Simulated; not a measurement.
Crystals of one structure type (fcc (Cu type)), relaxed and computed with DFT-PBEsol with PAW potentials.

```csv
crystal,a (Å),spin order and moments (μB)
Al,4.014,not spin-polarised
Ca,5.455,not spin-polarised
Ni,…,…
Cu,3.563,not spin-polarised
Sr,5.919,not spin-polarised
Rh,3.780,not spin-polarised
Ir,3.830,not spin-polarised
Pb,4.935,not spin-polarised
```

Task: Fill in the missing entries.

Result: 
- Ni, a (Å): 3.464
- Ni, spin order and moments (μB): ferromagnetic; net 0.63 per atom; largest site about 0.7

Spin orders computed, not proven ground states: Ni, fcc (Cu type) ferromagnetic. All cells were relaxed under the symmetry of their starts (and spin orders); stability against distortions was not tested throughout. Rows with no word on spin ran without spin polarisation. Spin–orbit coupling is left out wherever it is not named.

Potentials: the earlier of the program's two PAW sets. The files were generated under PBE; for other functionals the program regenerates the frozen cores, and for LDA and PBEsol the local potential too.
